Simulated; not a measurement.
Calculated with an electronic-structure code: ThAs$_{2}$, settings compared

The command:

```bash
dft run input.yaml --threads 1 --pin off --max-ram 2560MiB --backend cpu --events-out ev --progress --plain --runs-dir out
```

input.yaml:

```yaml
crystal:
  lattice:
    - [4.09350241, 0.0, 0.0]
    - [0.0, 4.09350241, 0.0]
    - [0.0, 0.0, 8.59074478]
  atoms:
    - { symbol: As, position: [0.0, 0.0, 0.0] }
    - { symbol: As, position: [0.5, 0.5, 0.0] }
    - { symbol: As, position: [0.5, 0.0, 0.64] }
    - { symbol: As, position: [0.0, 0.5, 0.36] }
    - { symbol: Th, position: [0.5, 0.0, 0.28] }
    - { symbol: Th, position: [0.0, 0.5, 0.72] }
  symmetry: { tolerance: 0.0003 }
kpoints:
  mp_grid: { grid: [5, 5, 2], shift: [0, 0, 0] }
magnetization:
  spin_polarized: false
scf:
  occupations: { method: fermi_dirac, width: 0.0124 }
hamiltonian:
  pseudopotentials: { kind: paw }
  xc: r2scan
basis:
  ecutwfc: 500
output:
  forces: true
  stress: true
  eigenvalues: true
```

Origin of the cell: a database entry, scaled a little.

Output of this run (shortened):

```
SCF iter   1: F=—  HF=-45954.510597 eV  Δρ=9.33e-3  dr2=2.60e-1  dr2_τ=2.36e-2
SCF iter   2: F=—  HF=-45954.639690 eV  Δρ=4.91e-3  dr2=4.60e-2  dr2_τ=3.06e-3  defer=39
SCF iter   3: F=—  HF=-45954.645802 eV  Δρ=2.78e-3  dr2=1.17e-2  dr2_τ=2.28e-4  defer=39
SCF iter   4: F=—  HF=-45954.649769 eV  Δρ=6.00e-4  dr2=8.11e-4  dr2_τ=2.15e-5  defer=39
SCF iter   5: F=—  HF=-45954.649958 eV  Δρ=2.11e-4  dr2=1.10e-4  dr2_τ=2.24e-6  defer=39
SCF iter   6: F=—  HF=-45954.649943 eV  Δρ=9.45e-5  dr2=2.35e-5  dr2_τ=2.76e-7  defer=39
SCF iter   7: F=—  HF=-45954.649956 eV  Δρ=4.17e-5  dr2=5.35e-6  dr2_τ=3.16e-8  defer=39
SCF iter   8: F=—  HF=-45954.649958 eV  Δρ=9.72e-6  dr2=5.08e-7  dr2_τ=6.64e-9  defer=39
SCF iter   9: F=-45954.649958 eV  HF=-45954.649958 eV  Δρ=2.95e-6  dr2=3.77e-8  dr2_τ=2.98e-10
SCF 1 converged in 9 iterations: F = -45954.649958 eV  dr2 = 3.77e-8
SCF converged after 9 iterations
Free energy (F): -45954.649958 eV
Harris-Foulkes:  -45954.649958 eV  (|F-HF|=1.61e-8)
Internal energy: -45954.645570 eV  (E = F + TS)
E sigma→0 (E₀):  -45954.647764 eV
Entropy (-TS):   -0.004388 eV (-0.731 meV/atom)
Fermi energy:    12.526887 eV
--- Per-component energies (eV) ---
  E_band       = -849.526899
  E_kinetic    = 866.073574
  E_local      = -7478.039248  (includes V_loc(G=0)·N_el)
  E_nonlocal   = -2368.084119
  E_hartree    = 4014.490349
  E_xc         = -1045.820593
  E_vxc        = -731.763798  (∫ρ·V_xc dr)
  E_paw        = -31540.153810  (= ΣΔE_a)
  E_vpaw       = 796.539208  (= ΣTr[D̂ρ^β])
  E_aug_tail   = -0.000024  (compensation charges beyond the density's cutoff)
  E_vtau       = 36.759322  (kinetic-family band-sum trace: ∫τ·v_τ [+ j·A + Jᵃ·Aᵃ] dr)
  E_ewald      = -8397.577668
  E_core_change = -5.534033  (= ΣΔE_core)
  E_smearing   = -0.004388  (= −TS)
  Σ components = -45954.649958   (vs F -45954.649958, Δ=0.00e0)
--- Forces (eV/Å), atoms counted from 1 ---
  atom   1  As     0.000000     0.000000     0.000000
  atom   2  As     0.000000     0.000000     0.000000
  atom   3  As     0.000000     0.000000    -0.239923
  atom   4  As     0.000000     0.000000     0.239923
  atom   5  Th     0.000000     0.000000     0.074186
  atom   6  Th     0.000000     0.000000    -0.074186
  max |Σ_I F_I| component: 0.00e0 eV/Å
--- Stress (GPa, compression-positive) ---
        1.387311       0.000000       0.000000
        0.000000       1.387311       0.000000
        0.000000       0.000000       0.070437
  P = ⅓ Tr σ = 0.9484 GPa (9.484 kbar)
```

The same input was run again with these changes:

1. `kpoints.mp_grid.grid` [5, 5, 2] → [8, 8, 3]
2. `basis.ecutwfc` 500 → "51.4 Ry"; `scf.lower_state_search` default → "off"
3. `basis.xc_grid` default → 2
4. `crystal.symmetry` { tolerance: 0.0003 } → { detect: false }

```json
{"run": "base", "end": "converged", "SCF iterations": "9", "P (GPa)": "0.95", "max force component (eV/Å)": "0.240", "moment (μB)": "–", "ΔE(σ→0) (meV/atom)": "0"}
{"run": "1", "end": "converged", "SCF iterations": "9", "P (GPa)": "1.11", "max force component (eV/Å)": "0.208", "moment (μB)": "–", "ΔE(σ→0) (meV/atom)": "4.88"}
{"run": "2", "end": "converged", "SCF iterations": "9", "P (GPa)": "0.95", "max force component (eV/Å)": "0.240", "moment (μB)": "–", "ΔE(σ→0) (meV/atom)": "-0.88"}
{"run": "3", "end": "converged", "SCF iterations": "9", "P (GPa)": "0.95", "max force component (eV/Å)": "0.240", "moment (μB)": "–", "ΔE(σ→0) (meV/atom)": "0.00"}
{"run": "4", "end": "converged", "SCF iterations": "9", "P (GPa)": "0.95", "max force component (eV/Å)": "0.240", "moment (μB)": "–", "ΔE(σ→0) (meV/atom)": "0.00"}
```

Energies are compared only where functional, datasets, charge and starting cell are the same.

Caveats of the base run: no spin-orbit coupling, though heavy elements are present; the k mesh is coarse if the cell is a metal.

The base run took 17 s on 1 thread of Arm Neoverse V1, with other jobs on the host, peak memory 0.66 GiB, from the program's own first density.
